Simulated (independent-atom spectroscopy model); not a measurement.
Model calculation of the specular X-ray reflectivity by Parratt recursion with Névot-Croce roughness and Henke factors; no beam divergence or background; θ is the grazing angle of incidence, not 2θ. Photon energy 8047.8 eV (λ = 1.5406 Å).

Problem. A film of Ti lies on SiO₂ (density 2.2 g/cm³, roughness 0.18 nm). What thickness, density and surface roughness give this curve?

```tsv
θ (°)	log₁₀ R
0.1	-0.03
0.15	-0.05
0.2	-0.09
0.25	-0.37
0.3	-0.65
0.35	-0.98
0.4	-1.37
0.45	-1.85
0.5	-2.41
0.55	-2.76
0.6	-2.67
0.65	-2.56
0.7	-2.57
0.75	-2.67
0.8	-2.86
0.85	-3.15
0.9	-3.56
0.95	-3.96
1	-3.92
1.05	-3.70
1.1	-3.58
1.15	-3.56
1.2	-3.65
1.25	-3.82
1.3	-4.12
1.35	-4.56
1.4	-5.01
1.45	-4.79
1.5	-4.48
1.55	-4.33
1.6	-4.30
1.65	-4.37
1.7	-4.55
1.75	-4.86
1.8	-5.38
1.85	-6.11
1.9	-5.57
1.95	-5.16
2	-4.98
2.05	-4.93
2.1	-4.99
2.15	-5.16
2.2	-5.48
2.25	-6.06
2.3	-8.27
2.35	-6.28
2.4	-5.76
2.45	-5.55
2.5	-5.49
2.55	-5.55
2.6	-5.70
2.65	-5.99
2.7	-6.51
2.75	-7.28
2.8	-6.73
2.85	-6.28
2.9	-6.07
2.95	-6.01
3	-6.05
3.05	-6.18
```

Solution. The curve was made with thickness 9.69 nm, density 3.89 g/cm³ and roughness 0.45 nm. In a fit the fringe spacing fixes the thickness, the fringe contrast, and the critical angle where the film's is the higher one, the density, and the decay at high angle the roughness. Three successive clear minima on this grid, from 1.85° to 2.75°, give λ/(2Δsin θ) ≈ 9.8 nm without a refraction correction.
